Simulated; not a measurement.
K$_{2}$S (anti-fluorite)

```xyz
3
Lattice="0.0000 3.7032 3.7032 3.7032 0.0000 3.7032 3.7032 3.7032 0.0000" Properties=species:S:1:pos:R:3 pbc="T T T"
K      5.5547     5.5547     5.5547
K      1.8516     1.8516     1.8516
S      0.0000     0.0000     0.0000
```

The slice is a {100} plane (indices of the conventional cell) through the point (0.250, 0.250, 0.250) (fractional), spanned by u = [100] and v = [0 1 -1] in vectors of this cell: u (5.24 Å) and v (5.24 Å, at 90° to u). It covers one period; positions are fractions (u, v).

Computed with r2SCAN (plane waves to 500 eV, PAW, scalar-relativistic). k mesh 8×8×8. These are valence fields of a PAW run, semicore shells included where kept as valence: close to a nucleus they are smooth pseudo fields. K2S was relaxed with its symmetry unable to fall.

Three fields on this plane, each scaled to ten steps between its own extremes (0 low, 9 high; the total valence density on a logarithmic scale, the potential cut 8 eV below its top; x marks points blanked near nuclei; v = 0 in the bottom row):

Map A
```
|xxxxxxx1467899999999987641xxxxxx|
|xxxxxx024678899999998876420xxxxx|
|xxxxxx035678899999998876530xxxxx|
|xxxxx02456788889998888765420xxxx|
|xxxx0135667788888888877665310xxx|
|xx00234566777777777777766543200x|
|11234556666666666666666666554321|
|44455666666655444445566666665544|
|66666666665543211123455666666666|
|777777766543200xxx00234566777777|
|8888877665310xxxxxxx013566778888|
|998888765420xxxxxxxxx02456788889|
|99998876530xxxxxxxxxxx0356788999|
|99998876420xxxxxxxxxxx0246788999|
|9999987641xxxxxxxxxxxxx146789999|
|9999987641xxxxxxxxxxxxx146789999|
|9999987641xxxxxxxxxxxxx146789999|
|99998876420xxxxxxxxxxx0246788999|
|99998876530xxxxxxxxxxx0356788999|
|998888765420xxxxxxxxx02456788889|
|8888877665310xxxxxxx013566778888|
|777777766543200xxx00234566777777|
|66666666665543211123455666666666|
|44455666666655444445566666665544|
|11234556666666666666666666554321|
|xx00234566777777777777766543200x|
|xxxx0135667788888888877665310xxx|
|xxxxx02456788889998888765420xxxx|
|xxxxxx035678899999998876530xxxxx|
|xxxxxx024678899999998876420xxxxx|
|xxxxxxx1467899999999987641xxxxxx|
|xxxxxxx1467899999999987641xxxxxx|
```

Map B
```
|xxxxxxx7532122222222212357xxxxxx|
|xxxxxx974211122222221112479xxxxx|
|xxxxxx863211122222221112368xxxxx|
|xxxxx97421111112221111112479xxxx|
|xxxx9753100011112111100013579xxx|
|xx98753200001112221110000235789x|
|87764320000012233322100000234677|
|55432100000123455543210000012345|
|33221000002346778776432000001223|
|221110000235789xxx98753200001112|
|2111100013579xxxxxxx975310001111|
|221111112479xxxxxxxxx97421111112|
|22221112368xxxxxxxxxxx8632111222|
|22221112479xxxxxxxxxxx9742111222|
|2222212357xxxxxxxxxxxxx753212222|
|3222222358xxxxxxxxxxxxx853222222|
|2222212357xxxxxxxxxxxxx753212222|
|22221112479xxxxxxxxxxx9742111222|
|22221112368xxxxxxxxxxx8632111222|
|221111112479xxxxxxxxx97421111112|
|2111100013579xxxxxxx975310001111|
|221110000235789xxx98753200001112|
|33221000002346778776432000001223|
|55432100000123455543210000012345|
|87764320000012233322100000234677|
|xx98753200001112221110000235789x|
|xxxx9753100011112111100013579xxx|
|xxxxx97421111112221111112479xxxx|
|xxxxxx863211122222221112368xxxxx|
|xxxxxx974211122222221112479xxxxx|
|xxxxxxx7532122222222212357xxxxxx|
|xxxxxxx8532222223222222358xxxxxx|
```

Map C
```
|xxxxxxx6100025788875200016xxxxxx|
|xxxxxx951000256777652000159xxxxx|
|xxxxxx830000245555542000038xxxxx|
|xxxxx96200001222322210000269xxxx|
|xxxx9730000000000000000000379xxx|
|xx98631000000000000000000013689x|
|66532000000000000000000000001356|
|11100000000000111110000000000011|
|00000000000023566653100000000000|
|000000000013689xxx98631000000000|
|0000000000379xxxxxxx973000000000|
|322210000269xxxxxxxxx96200001222|
|55542000038xxxxxxxxxxx8300002455|
|77652000159xxxxxxxxxxx9510002567|
|8875200016xxxxxxxxxxxxx610002578|
|8875300016xxxxxxxxxxxxx610003578|
|8875200016xxxxxxxxxxxxx610002578|
|77652000159xxxxxxxxxxx9510002567|
|55542000038xxxxxxxxxxx8300002455|
|322210000269xxxxxxxxx96200001222|
|0000000000379xxxxxxx973000000000|
|000000000013689xxx98631000000000|
|00000000000023566653100000000000|
|11100000000000111110000000000011|
|66532000000000000000000000001356|
|xx98631000000000000000000013689x|
|xxxx9730000000000000000000379xxx|
|xxxxx96200001222322210000269xxxx|
|xxxxxx830000245555542000038xxxxx|
|xxxxxx951000256777652000159xxxxx|
|xxxxxxx6100025788875200016xxxxxx|
|xxxxxxx6100035788875300016xxxxxx|
```

Problem. Assign the maps to these fields: electron localisation function (ELF); valence electron density; electrostatic potential energy of an electron, from the cell's mean.

Solution. A is the electrostatic potential energy of an electron, from the cell's mean; B is the valence electron density; C is the electron localisation function (ELF).
